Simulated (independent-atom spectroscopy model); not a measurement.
X-ray reflectivity of WO₃ / Si

Model calculation of the specular X-ray reflectivity by Parratt recursion with Névot-Croce roughness and Henke factors; no beam divergence or background; θ is the grazing angle of incidence, not 2θ. Photon energy 10000 eV; layers from the top.

```tsv
layer	density (g/cm³)	thickness (nm)	roughness of its top (nm)
WO₃	6.46	19.1	0.99
Si	2.33	substrate	0.87
```

```csv
θ (°),log₁₀ R
0.09,-0.02
0.13,-0.02
0.17,-0.04
0.21,-0.07
0.25,-0.17
0.29,-0.74
0.33,-1.71
0.37,-1.36
0.41,-1.77
0.45,-2.85
0.49,-2.38
0.53,-2.28
0.57,-2.69
0.61,-3.73
0.65,-3.25
0.69,-3.04
0.73,-3.32
0.77,-4.18
0.81,-4.27
0.85,-3.81
0.89,-3.90
0.93,-4.47
0.97,-5.66
1.01,-4.68
1.05,-4.55
1.09,-4.88
1.13,-5.93
1.17,-5.84
1.21,-5.33
1.25,-5.43
1.29,-6.01
1.33,-8.51
1.37,-6.30
1.41,-6.14
1.45,-6.43
1.49,-7.39
1.53,-7.66
1.57,-7.01
1.61,-7.07
1.65,-7.57
1.69,-8.94
1.73,-8.11
1.77,-7.89
1.81,-8.12
1.85,-8.83
```

The reflectivity stays below one half from 0.29° on. Away from its ends the grid shows 9 minima deeper than 0.02 in log₁₀ R, and log₁₀ R is -8.8 at 1.85°.
